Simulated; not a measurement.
An unnamed-code run. Input:

Unnamed-code input:
```yaml
crystal:
  lattice:
    - [5.514827113, 0.0, 0.0]
    - [-2.7574135565, 4.7759803774, 0.0]
    - [0.0, 0.0, 4.2662299844]
  atoms:
    - { symbol: Cu, position: [0.1553788804, 0.8446211196, 0.75] }
    - { symbol: Cu, position: [0.8446211196, 0.1553788804, 0.25] }
    - { symbol: Cu, position: [0.3107577609, 0.1553788804, 0.25] }
    - { symbol: Cu, position: [0.6892422391, 0.8446211196, 0.75] }
    - { symbol: Cu, position: [0.1553788804, 0.3107577609, 0.75] }
    - { symbol: Cu, position: [0.8446211196, 0.6892422391, 0.25] }
    - { symbol: Sn, position: [0.3333333333, 0.6666666667, 0.25] }
    - { symbol: Sn, position: [0.6666666667, 0.3333333333, 0.75] }
kpoints:
  mp_grid: { grid: [9, 9, 10] }
  band_path:
    path:
      - [[0.0, 0.0, 0.0], [0.5, 0.0, 0.0], [0.3333333333, 0.3333333333, 0.0], [0.0, 0.0, 0.0], [0.0, 0.0, 0.5], [0.5, 0.0, 0.5], [0.3333333333, 0.3333333333, 0.5], [0.0, 0.0, 0.5]]  # Γ-M-K-Γ-A-L-H-A
      - [[0.5, 0.0, 0.5], [0.5, 0.0, 0.0]]  # L-M
      - [[0.3333333333, 0.3333333333, 0.5], [0.3333333333, 0.3333333333, 0.0]]  # H-K
    npoints: 12
hamiltonian:
  xc: r2scan
  pseudopotentials: { kind: paw }
scf:
  n_extra_bands: 16
  convergence: { dr2_threshold: 0.0000000001 }
  occupations: { method: gaussian, width: 0.1 }
checkpoint: { write: metal.run }
output:
  forces: true
  stress: true
  eigenvalues: true
  cutoff_correction: 700 eV
  dos:
    e_range: [-15.0, 12.0]
    de: 0.05
    nscf_kmesh: { grid: [13, 13, 15] }
    projected: { site_lists: { cell: [Cu, Sn] } }
```

Output (shortened):

```
Pseudopotentials: kind: paw
Pseudopotential: Cu, paw, valence charge 19
Pseudopotential: Sn, paw, valence charge 14
Functional definition: r2SCAN
Crystal: 8 atoms, lattice volume = 112.367 Å³
Basis set: ecut = 500 eV, 2841 PW (Γ), exchange–correlation on 180×180×128 points (64 copies of the dense FFT grid, shifted against one another)
Bands: 87, of which v1, the nominal top of the filled ones, is band 71 counted from 1 (70 counted from 0)
Symmetry: 24 space group operations
Space group: P63/mmc (ITA 194), of the structure as read, at distance tolerance 4.8e-5 Å
k-points: 72 of 810
PAW frozen core: Cu, regenerated for the run's functional
PAW frozen core: Sn, regenerated for the run's functional
Initial wavefunctions: pseudopotential atomic-orbital guess
Eigensolver: davidson
Functional: x = r2scan, c = r2scan; τ floored in thin density (d = 2e-4 eV/Å³)
SCF iter   1: F=—  HF=-51864.627036 eV  |F-HF|=—  |Δ(HF+E_count)|=         —  Δρ=3.55e-2  dr2=8.45e-1  dr2_τ=7.41e-3  ethr=1.77e-3  ⟨swp⟩=5.1  Hψ=22235  notcnv=0  defer=303
all-band conjugate gradients solve this SCF's bands
preconditioner: auto → Kerker (q_TF=auto, 2.837 Å⁻¹)
SCF iter   2: F=—  HF=-51864.568715 eV  |F-HF|=—  |Δ(HF+E_count)|=   5.83e-2  Δρ=1.29e-2  dr2=7.39e-2  dr2_τ=7.34e-3  ethr=5.95e-4  ⟨swp⟩=2.0  Hψ=10164  notcnv=0  defer=668
SCF iter   3: F=—  HF=-51864.508561 eV  |F-HF|=—  |Δ(HF+E_count)|=   6.02e-2  Δρ=7.60e-3  dr2=5.14e-2  dr2_τ=2.72e-4  ethr=5.21e-5  ⟨swp⟩=2.0  Hψ=11192  notcnv=0  defer=668
SCF iter   4: F=—  HF=-51864.496156 eV  |F-HF|=—  |Δ(HF+E_count)|=   1.24e-2  Δρ=1.09e-3  dr2=1.46e-3  dr2_τ=3.74e-5  ethr=3.62e-5  ⟨swp⟩=1.1  Hψ=7220  notcnv=0  defer=658
SCF iter   5: F=—  HF=-51864.497432 eV  |F-HF|=—  |Δ(HF+E_count)|=   1.28e-3  Δρ=3.75e-4  dr2=2.13e-4  dr2_τ=4.08e-6  ethr=1.03e-6  ⟨swp⟩=2.0  Hψ=9400  notcnv=0  defer=658
SCF iter   6: F=—  HF=-51864.497502 eV  |F-HF|=—  |Δ(HF+E_count)|=   6.96e-5  Δρ=1.62e-4  dr2=4.05e-5  dr2_τ=2.24e-7  ethr=1.50e-7  ⟨swp⟩=2.0  Hψ=8273  notcnv=0  defer=658
SCF iter   7: F=—  HF=-51864.497512 eV  |F-HF|=—  |Δ(HF+E_count)|=   1.03e-5  Δρ=6.30e-5  dr2=4.36e-6  dr2_τ=3.79e-8  ethr=2.86e-8  ⟨swp⟩=2.0  Hψ=8269  notcnv=0  defer=658
SCF iter   8: F=—  HF=-51864.497513 eV  |F-HF|=—  |Δ(HF+E_count)|=   1.05e-6  Δρ=1.37e-5  dr2=2.28e-7  dr2_τ=2.68e-9  ethr=3.07e-9  ⟨swp⟩=2.0  Hψ=8993  notcnv=0  defer=658
SCF iter  11: F=-51864.497513 eV  HF=-51864.497513 eV  |F-HF|=1.46e-11  |Δ(HF+E_count)|=  2.55e-10  Δρ=2.69e-7  dr2=4.91e-11  dr2_τ=1.69e-12  ethr=1.00e-12  ⟨swp⟩=8.5  Hψ=34923  notcnv=0
SCF 1 converged in 11 iterations: F = -51864.497513 eV  dr2 = 4.91e-11
NSCF: frozen V_eff on 111 k-points
NSCF: frozen V_eff on 168 k-points
SCF converged after 11 iterations
Free energy (F): -51864.497513 eV
Harris-Foulkes:  -51864.497513 eV  (|F-HF|=1.46e-11)
Internal energy: -51864.490209 eV  (E = F + TS)
E sigma→0 (E₀):  -51864.493861 eV
Entropy (-TS):   -0.007304 eV (-0.913 meV/atom)
Estimated correction to a cutoff of 700 eV: -0.006583 eV
Fermi energy:    16.310458 eV
--- Per-component energies (eV) ---
  E_band       = -2428.947905
  E_kinetic    = 2176.662065
  E_local      = -27793.544719  (includes V_loc(G=0)·N_el)
  E_nonlocal   = 2325.200438
  E_hartree    = 12732.833095
  E_xc         = -1250.082291
  E_vxc        = -954.888576  (∫ρ·V_xc dr)
  E_paw        = -18410.126233  (= ΣΔE_a)
  E_vpaw       = -3714.942797  (= ΣTr[D̂ρ^β])
  E_aug_tail   = 0.000795  (compensation charges beyond the density's cutoff)
  E_vtau       = 66.898407  (kinetic-family band-sum trace: ∫τ·v_τ [+ j·A + Jᵃ·Aᵃ] dr)
  E_ewald      = -21645.097351
  E_core_change = -0.336008  (= ΣΔE_core)
  E_smearing   = -0.007304  (= −TS)
  E_closure    = 0.000000  (closes the sum)
  Σ components = -51864.497513   (vs F -51864.497513, Δ=0.00e0)
  [band-id]    e_kinetic+e_local+e_nonlocal+2·e_hartree+e_vxc+e_vpaw+e_augmentation_tail+e_vtau = -2428.948197   (vs E_band -2428.947905, Δ=-2.92e-4)
--- Forces (eV/Å), atoms counted from 1 ---
  atom   1  Cu     0.00112188    -0.00064772     0.00000000
  atom   2  Cu    -0.00112188     0.00064772     0.00000000
  atom   3  Cu     0.00112188     0.00064772     0.00000000
  atom   4  Cu    -0.00112188    -0.00064772     0.00000000
  atom   5  Cu     0.00000000     0.00129543     0.00000000
  atom   6  Cu     0.00000000    -0.00129543     0.00000000
  atom   7  Sn     0.00000000     0.00000000     0.00000000
  atom   8  Sn     0.00000000     0.00000000     0.00000000
  max |Σ_I F_I| component: 1.74e-17 eV/Å
--- Stress (GPa, compression-positive) ---
       -0.004556       0.000000       0.000000
        0.000000      -0.004556       0.000000
        0.000000       0.000000      -0.007606
  P = ⅓ Tr σ = -0.0056 GPa (-0.056 kbar)
  The stress holds the Pulay correction. Without it, at fixed plane waves, as pw.x and ABINIT print it: P = -0.0706 GPa
  The stress includes an estimate of the error left by incomplete SCF convergence (largest component 0.0000 GPa).
--- Band table (eV; the first three rows and the last of 72) ---
  k-point 0: bands = ["-100.5326", "-100.5272", "-100.5272", "-100.5253", "-100.5235", "-100.5235", "-56.4006", "-56.3834", "-56.3834", "-56.3810", "-56.3810", "-56.3754", "-56.3754", "-56.3725", "-56.3605", "-56.3514", "-56.3504", "-56.3504", "-56.3477", "-56.3390", "-56.3167", "-56.3167", "-56.3135", "-56.3135", "-6.0495", "-6.0390", "-6.0390", "-6.0315", "-6.0315", "-6.0251", "-6.0251", "-6.0165", "-5.9933", "-5.9933", "4.3522", "8.3469", "11.0215", "11.0215", "11.2783", "11.2783", "11.3676", "11.3753", "11.6628", "11.9332", "11.9332", "12.2446", "12.2446", "12.4515", "12.5815", "12.6991", "12.8041", "12.8041", "12.9408", "12.9408", "13.3414", "13.3628", "13.3628", "13.4483", "13.4483", "13.4491", "13.4491", "13.5516", "13.5516", "13.8707", "13.9872", "14.0390", "14.0656", "14.4587", "14.5134", "14.5134", "15.2992", "15.2992", "17.5451", "19.5794", "21.2375", "21.2375", "21.8501", "21.8501", "22.3940", "22.4257", "23.9518", "23.9568", "23.9568", "24.2723", "24.2723", "25.1831", "25.1831"]
  k-point 1: bands = ["-100.5324", "-100.5271", "-100.5271", "-100.5254", "-100.5236", "-100.5236", "-56.3994", "-56.3877", "-56.3877", "-56.3769", "-56.3769", "-56.3757", "-56.3757", "-56.3720", "-56.3609", "-56.3519", "-56.3498", "-56.3498", "-56.3477", "-56.3398", "-56.3166", "-56.3166", "-56.3136", "-56.3136", "-6.0467", "-6.0433", "-6.0433", "-6.0334", "-6.0334", "-6.0202", "-6.0202", "-6.0153", "-5.9929", "-5.9929", "4.4396", "8.3109", "11.0809", "11.0809", "11.2830", "11.3013", "11.3013", "11.3662", "11.5571", "11.9545", "11.9545", "12.2463", "12.2463", "12.3700", "12.6114", "12.8645", "12.8645", "12.9129", "12.9282", "12.9282", "13.0567", "13.3507", "13.3507", "13.3568", "13.3568", "13.5299", "13.5299", "13.5421", "13.5421", "13.8735", "13.9845", "14.0204", "14.0244", "14.4718", "14.4718", "14.4731", "15.2836", "15.2836", "18.1838", "18.8950", "20.6839", "20.6839", "21.1495", "21.1495", "21.4645", "23.3314", "24.5169", "24.5169", "25.0407", "25.1521", "25.1521", "25.4830", "25.4830"]
  k-point 2: bands = ["-100.5319", "-100.5268", "-100.5268", "-100.5259", "-100.5239", "-100.5239", "-56.3959", "-56.3916", "-56.3916", "-56.3807", "-56.3807", "-56.3705", "-56.3690", "-56.3690", "-56.3622", "-56.3534", "-56.3487", "-56.3487", "-56.3478", "-56.3419", "-56.3164", "-56.3164", "-56.3138", "-56.3138", "-6.0498", "-6.0498", "-6.0392", "-6.0382", "-6.0382", "-6.0123", "-6.0123", "-6.0123", "-5.9921", "-5.9921", "4.6997", "8.1559", "11.0030", "11.0682", "11.2438", "11.2438", "11.3658", "11.3658", "11.6139", "12.0159", "12.0159", "12.2549", "12.2549", "12.3171", "12.6994", "12.7089", "12.8882", "12.8882", "13.0132", "13.0132", "13.2498", "13.2935", "13.2935", "13.3135", "13.3135", "13.5326", "13.5326", "13.5892", "13.5892", "13.8773", "13.8971", "13.9765", "14.0121", "14.3460", "14.3460", "14.4891", "15.2229", "15.2229", "17.8102", "19.3509", "19.7338", "19.7338", "20.0622", "20.0622", "20.5174", "25.0907", "25.2489", "25.2489", "26.1409", "26.6227", "26.6227", "26.7506", "26.7625"]
  k-point 71: bands = ["-100.5285", "-100.5285", "-100.5258", "-100.5258", "-100.5254", "-100.5254", "-56.3921", "-56.3921", "-56.3908", "-56.3908", "-56.3749", "-56.3749", "-56.3644", "-56.3644", "-56.3526", "-56.3526", "-56.3515", "-56.3515", "-56.3425", "-56.3425", "-56.3214", "-56.3214", "-56.3161", "-56.3161", "-6.0376", "-6.0376", "-6.0265", "-6.0265", "-6.0221", "-6.0221", "-6.0081", "-6.0081", "-6.0048", "-6.0048", "7.3963", "7.3963", "9.4527", "9.4527", "10.1482", "10.1482", "11.6435", "11.6435", "12.0788", "12.0788", "12.1431", "12.1431", "12.3465", "12.3465", "12.4613", "12.4613", "12.6396", "12.6396", "12.8756", "12.8756", "12.9835", "12.9835", "13.4011", "13.4011", "13.4079", "13.4079", "13.5894", "13.5894", "13.6056", "13.6056", "13.7254", "13.7254", "13.9133", "13.9133", "14.0835", "14.0835", "17.1027", "17.1027", "18.8454", "18.8454", "19.1270", "19.1270", "24.0454", "24.0454", "24.3581", "24.3581", "24.7015", "24.7015", "25.5808", "25.5808", "26.1724", "26.1724", "26.4199"]
  band table: 87 of 87 bands, residual norms ≤ 1.0e-3 eV
```

Cost: roughly 6 core-minutes on shared cores.

Space group P6_3/mmc. The first step of the workflow began from a Materials Project structure, measured or hypothetical; the Crystallography Open Database copy checked does not list it. COD files the formula under space group No. 59, 63, so this cell is another polymorph or a model. Its standing as an ambient phase is unchecked. The r²SCAN relaxation kept the symmetry of its start; whether a distortion lowers the energy is not shown. No spin polarisation was allowed. Axis ratios of metals converge slowly with the k-mesh, so a and c are less sure than the volume. Spin–orbit coupling is left out wherever it is not named.

Potentials: the later of the program's two PAW sets.

The unnamed code is a plane-wave DFT program.
